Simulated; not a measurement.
# How far is this Si2Ru2N from the hull?

These are results of DFT PBE, scalar-relativistic, plane waves, PAW, not measurements. Settings: cutoff 420 eV, Γ-centred meshes spaced at most about 0.3 Å⁻¹, and about 0.25 Å⁻¹ or finer for metals (2π included), Gaussian smearing. No spin polarisation.

The zero of energy is the elements' standard structures at the same level (N₂ as a molecule); no fitted shifts are applied.

These are static total energies at zero pressure.

The competitors are the elements and 9 reference phases of this chemical system (from databases or known types, among them RuN, RuN2, Si2Ru, Si3N4, Si3Ru2, Si3Ru5, SiN, SiRu), relaxed at the same level; other known phases may be missing.

The candidate was reached from: Nb2CS2 type (P-3m1).

```cif
data_structure
_symmetry_space_group_name_H-M 'P-3m1'
_symmetry_Int_Tables_number 164
_cell_length_a 2.8042
_cell_length_b 2.8042
_cell_length_c 8.3841
_cell_angle_alpha 90.000
_cell_angle_beta 90.000
_cell_angle_gamma 120.000
_cell_volume 57.09
loop_
_atom_site_label
_atom_site_type_symbol
_atom_site_symmetry_multiplicity
_atom_site_Wyckoff_symbol
_atom_site_fract_x
_atom_site_fract_y
_atom_site_fract_z
_atom_site_occupancy
Si1 Si 2 d 0.33333 0.66667 0.15652 1
Ru1 Ru 2 d 0.33333 0.66667 0.63483 1
N1 N 1 a 0.00000 0.00000 0.00000 1
```

Question: Is it stable, and against what?

Answer: Not stable. Its formation energy is -0.173 eV/atom. The lowest competing mixture at this composition is this:

| phase | space group | source | share of atoms | ΔE_f (eV/atom) |
| --- | --- | --- | --- | --- |
| Ru | - | element | 0.1500 | 0.000 |
| Si3N4 | P6_3/m (No. 176) | COD | 0.3500 | -1.061 |
| SiRu | P2_13 (No. 198) | Materials Project | 0.5000 | -0.633 |

The mixture lies at -0.688 eV/atom, and the candidate lies 0.51 eV/atom above it (0.52 eV/atom from unrounded values). The candidate matches no cell in the subsets of the Crystallography Open Database and the Materials Project at hand. The margin is far too high for a likely synthesis.
